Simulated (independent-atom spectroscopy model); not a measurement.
Ag₃F₈: microprobe k-ratios

Material: Ag₃F₈, density 5.368 g/cm³ (from a DFT-relaxed cell). k-ratios are calculated against notional pure-element standards by Monte Carlo with 8000 tracks; absorption is included, secondary fluorescence is not, and H to Be give no line. Absorption of lines under 1 keV comes from tables that are poor there, so their k-ratios are uncertain by tens of per cent; lines near an edge of the matrix are ill-defined too.

Input settings:

```yaml
task: "epma"
elements: ["Ag", "F"]
counts: [3, 8]
density: 5.368   # g/cm^3
beam_energy: 10.0   # keV
take_off_angle: 40   # deg
```

Beam 10 keV at normal incidence, take-off angle 40°.

| line | mass share (%) | k-ratio | k / mass fraction | escaping fraction | mean depth (nm) |
| --- | --- | --- | --- | --- | --- |
| Ag Lα | 68.0 | 0.609 | 0.90 | 0.95 | 140 |
| F Kα | 32.0 | 0.155 | 0.49 | 0.35 | 180 |

Run: 0.40 s of CPU time on 1 thread of Intel(R) Xeon(R) Processor @ 2.60GHz (shared host), peak memory 0.87 GiB. The time includes the standards where they had not yet been cached.
